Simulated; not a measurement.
# Stress against strain in Fe

```yaml
crystal:
  lattice:
    - [2.43416, 0.00000, 0.00000]
    - [-1.21708, 2.10804, 0.00000]
    - [0.00000, 0.00000, 3.84193]
  atoms:
    - { symbol: Fe, position: [0.33333, 0.66667, 0.25000] }
    - { symbol: Fe, position: [0.66667, 0.33333, 0.75000] }
```

Atom numbers follow the list: Fe1, Fe2.

Structure from Materials Project entry mp-136 (possibly hypothetical), not relaxed further.

Spin polarisation is left out, and whether a magnetic state lies lower isn't shown here.

Computed with DFT, PBEsol, all-electron LAPW, scalar-relativistic.

Sampling and basis: a Γ-centred 17×17×10 k mesh, Fermi–Dirac smearing of 0.08 eV, basis error target 0.25 meV/atom, no spin polarisation.

The strain is applied along the Cartesian axes of the cell as listed (the other components stay zero). Fractional coordinates are held (clamped ions).

σ is the change of stress from the unstrained cell, whose pressure is -1.26 GPa (positive in compression); in σ tension is positive, so slopes are stress–strain coefficients at that pressure. In a metal the k mesh adds noise.

Only quantities that a quadratic follows smoothly over the whole series are listed; rougher ones are left out.

| εzz | σzz (GPa) | σxx (GPa) |
| --- | --- | --- |
| -0.0300 | -22.08 | -5.48 |
| -0.0100 | -6.86 | -1.66 |
| 0.0000 | 0.00 | 0.00 |
| 0.0100 | 6.37 | 1.53 |
| 0.0200 | 12.30 | 2.92 |
| 0.0300 | 17.80 | 4.19 |

(1) Fit the series and read off the stiffness at zero strain.

(2) One run, at εzz = -0.0200, is withheld. Predict its row.

## Answers

(1) Least-squares fits y = p0 + p1 x + p2 x² to the rows give σzz (GPa): p1 = 664, p2 = -2400; σxx (GPa): p1 = 161, p2 = -720. So C33 = 664 GPa and C13 = 161 GPa, for these axes.

(2) The fits give -14.24, -3.50; the run gave -14.22, -3.48.

Cost: 7 timed runs behind this (inputs of 2 atoms) needed 28 to 41 s of wall time each (median 35 s), on one thread of Intel Xeon 6975P-C (Granite Rapids) or Intel Xeon Platinum 8488C (Sapphire Rapids). Launch command: `dft run input.yaml --threads 1 --pin off --max-ram 3072MiB --backend cpu --events-out ev --progress --plain --runs-dir out`. The hosts were shared, and the program was a development build.
